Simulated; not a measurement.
BaTiHO2:
```yaml
crystal:
  lattice:
    - [3.99408, 0.00000, 0.00000]
    - [0.00000, 3.99408, 0.00000]
    - [0.00000, 0.00000, 3.91383]
  atoms:
    - { symbol: Ba, position: [0.50000, 0.50000, 0.50000] }
    - { symbol: Ti, position: [0.00000, 0.00000, 0.00000], spin: 0.6 }
    - { symbol: O, position: [0.50000, 0.00000, 0.00000], spin: 0.0 }
    - { symbol: O, position: [0.00000, 0.50000, 0.00000], spin: 0.0 }
    - { symbol: H, position: [0.00000, 0.00000, 0.50000] }
```

Relaxed with PBEsol.

Task: Which orbitals make up the states near the Fermi level in DFT-PBEsol with PAW potentials?

Result: Within 0.5 eV of the Fermi level: Ti 3d 86 %, O 2p 6 %, outside the projected shells 6 %. Projections are on Löwdin-orthogonalised atomic valence shells; empty p or d shells of many metals are not among them.

Task: Tabulate the density of states.

Result: States/eV per cell of 5 atoms, in 0.25 eV bins, energy from the Fermi level.

| E (eV) | total | O 2p | Ti 3d | H 1s |
|---|---|---|---|---|
| -7.85 | 0.00 | 0.00 | 0.00 | 0.00 |
| -7.60 | 0.10 | 0.05 | 0.00 | 0.02 |
| -7.35 | 0.25 | 0.13 | 0.00 | 0.05 |
| -7.10 | 0.44 | 0.26 | 0.01 | 0.07 |
| -6.85 | 0.95 | 0.62 | 0.07 | 0.08 |
| -6.60 | 2.27 | 1.55 | 0.32 | 0.10 |
| -6.35 | 2.38 | 1.41 | 0.38 | 0.26 |
| -6.10 | 3.60 | 1.99 | 0.61 | 0.51 |
| -5.85 | 3.82 | 2.37 | 0.62 | 0.39 |
| -5.60 | 4.72 | 3.13 | 0.69 | 0.45 |
| -5.35 | 4.57 | 2.95 | 0.68 | 0.55 |
| -5.10 | 4.33 | 2.84 | 0.60 | 0.54 |
| -4.85 | 6.67 | 4.89 | 0.77 | 0.46 |
| -4.60 | 5.70 | 4.17 | 0.58 | 0.47 |
| -4.35 | 3.47 | 2.62 | 0.35 | 0.24 |
| -4.10 | 2.53 | 1.92 | 0.23 | 0.21 |
| -3.85 | 3.05 | 2.53 | 0.17 | 0.17 |
| -3.60 | 4.04 | 3.48 | 0.14 | 0.21 |
| -3.35 | 1.81 | 1.47 | 0.06 | 0.22 |
| -3.10 | 1.14 | 0.96 | 0.02 | 0.13 |
| -2.85 | 0.16 | 0.10 | 0.00 | 0.05 |
| -2.60 | 0.00 | 0.00 | 0.00 | 0.00 |
| -2.35 | 0.00 | 0.00 | 0.00 | 0.00 |
| -2.10 | 0.00 | 0.00 | 0.00 | 0.00 |
| -1.85 | 0.00 | 0.00 | 0.00 | 0.00 |
| -1.60 | 0.00 | 0.00 | 0.00 | 0.00 |
| -1.35 | 0.00 | 0.00 | 0.00 | 0.00 |
| -1.10 | 0.12 | 0.00 | 0.10 | 0.00 |
| -0.85 | 0.28 | 0.01 | 0.24 | 0.00 |
| -0.60 | 0.70 | 0.02 | 0.62 | 0.00 |
| -0.35 | 1.47 | 0.06 | 1.31 | 0.00 |
| -0.10 | 1.59 | 0.08 | 1.38 | 0.00 |
| 0.15 | 2.14 | 0.13 | 1.84 | 0.00 |
| 0.40 | 2.76 | 0.17 | 2.33 | 0.01 |
| 0.65 | 2.79 | 0.23 | 2.26 | 0.03 |
| 0.90 | 2.78 | 0.32 | 2.21 | 0.04 |
| 1.15 | 3.47 | 0.52 | 2.67 | 0.05 |
| 1.40 | 3.39 | 0.50 | 2.51 | 0.05 |
| 1.65 | 3.36 | 0.49 | 2.36 | 0.06 |
| 1.90 | 2.79 | 0.35 | 1.81 | 0.07 |
| 2.15 | 2.07 | 0.13 | 0.89 | 0.08 |
| 2.40 | 1.52 | 0.07 | 0.62 | 0.07 |
| 2.65 | 1.43 | 0.04 | 0.68 | 0.06 |
| 2.90 | 1.79 | 0.07 | 0.85 | 0.07 |
| 3.15 | 2.01 | 0.09 | 0.81 | 0.07 |
| 3.40 | 2.53 | 0.13 | 0.82 | 0.07 |
| 3.65 | 2.99 | 0.17 | 0.88 | 0.08 |
| 3.90 | 2.83 | 0.17 | 0.72 | 0.08 |
| 4.15 | 3.01 | 0.17 | 0.58 | 0.06 |
| 4.40 | 3.02 | 0.16 | 0.48 | 0.06 |
| 4.65 | 2.60 | 0.14 | 0.40 | 0.05 |

Space group P4/mmm. The start of the workflow was typed in or built on a structure type; neither database checked (COD, Materials Project) lists it. Whether it is the stable phase at ambient conditions was not checked. The PBEsol relaxation kept the symmetry of its start; whether a distortion lowers the energy is not shown. Spin order of the final state: ferromagnetic, chosen from 4 collinear starts compared on coarse meshes (ties went to the first, and starts can fall back to one state), not a proven ground state. No Hubbard U is applied. The compound may be a true metal, but semilocal functionals without U, or a wrong spin order, can also close a gap. Spin–orbit coupling is left out wherever it is not named.

Potentials: the earlier of the program's two PAW sets. The files were generated under PBE; for other functionals the program regenerates the frozen cores, and for LDA and PBEsol the local potential too.
